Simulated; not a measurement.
KNbO3:
```
CELL_PARAMETERS angstrom
      2.86843     1.65609     2.35474
     -2.86843     1.65609     2.35474
      0.00000    -3.31218     2.35474
ATOMIC_POSITIONS crystal
  K  0.98756 0.98756 0.98756
  Nb 0.50090 0.50090 0.50090
  O  0.96460 0.47021 0.47021
  O  0.47021 0.96460 0.47021
  O  0.47021 0.47021 0.96460
```

DFT-PBE with PAW potentials gives a gap of 2.49 eV without spin–orbit coupling, maximum at T, minimum off the standard path, at k = (-0.062, 0.008, 0.008).

What happens when spin–orbit coupling is switched on?

The gap shrinks by 0.03 eV, to 2.46 eV; maximum at T, minimum off the standard path, at k = (-0.078, 0.013, 0.016).

Space group R3m. This is a known low-temperature phase of the composition, computed here at zero pressure and temperature. The PBE relaxation kept the symmetry of its start; of distortions, only those at the zone centre were tested. The run is not spin-polarised.

Potentials: the later of the program's two PAW sets.
